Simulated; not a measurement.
How far is this Li3BH6 from the hull?

Computed with an electronic-structure code, DFT PBE, scalar-relativistic, plane waves, PAW. Settings: cutoff 420 eV, Γ-centred meshes spaced at most about 0.3 Å⁻¹ (2π included), Gaussian smearing. No spin polarisation.

Energies over the elements count from the elements' standard structures at the same level (H₂ as a molecule), with no fitted energy shifts.

These are static total energies at zero pressure. With hydrogen, zero-point motion can shift formation energies by some tens of meV/atom.

The competitors are the elements and 6 reference phases of this chemical system (from databases or known types: B5H9, BH3, LiB, LiB3, LiBH4, LiH), relaxed at the same level; some compounds that the Crystallography Open Database lists (B3H4, B3H5, LiB5H5, LiB6H6) aren't among them, so the margin is a lower bound.

The candidate was reached from: random cell.

```yaml
crystal:
  lattice:
    - [-2.63954, 2.78832, 2.79039]
    - [2.63954, -2.78832, 2.79039]
    - [2.63954, 2.78832, -2.79039]
  atoms:
    - { symbol: Li, position: [0.00000, 0.00000, 0.00000] }
    - { symbol: Li, position: [0.72369, 0.22369, 0.50000] }
    - { symbol: Li, position: [0.27631, 0.77631, 0.50000] }
    - { symbol: B, position: [0.50000, 0.50000, 0.00000] }
    - { symbol: H, position: [0.51662, 0.70685, 0.80977] }
    - { symbol: H, position: [0.89708, 0.70685, 0.19023] }
    - { symbol: H, position: [0.48338, 0.29315, 0.19023] }
    - { symbol: H, position: [0.10292, 0.29315, 0.80977] }
    - { symbol: H, position: [0.50000, 0.25870, 0.75870] }
    - { symbol: H, position: [0.50000, 0.74130, 0.24130] }
```

The lowest competing mixture at this composition:

| phase | space group | source | share of atoms | ΔE_f (eV/atom) |
| --- | --- | --- | --- | --- |
| LiH | Fm-3m (No. 225) | textbook type | 0.4000 | -0.417 |
| LiBH4 | Pnma (No. 62) | Materials Project | 0.6000 | -0.338 |

Question: What are the hull's energy here, the candidate's formation energy and its margin?

Answer: The hull lies at -0.370 eV/atom, the weighted sum of the last column. The candidate has 0.109 eV/atom, which is at least 0.48 eV/atom above it. The candidate matches no cell in the subsets of the Crystallography Open Database and the Materials Project at hand. A phase this far over the hull is unlikely to be made.
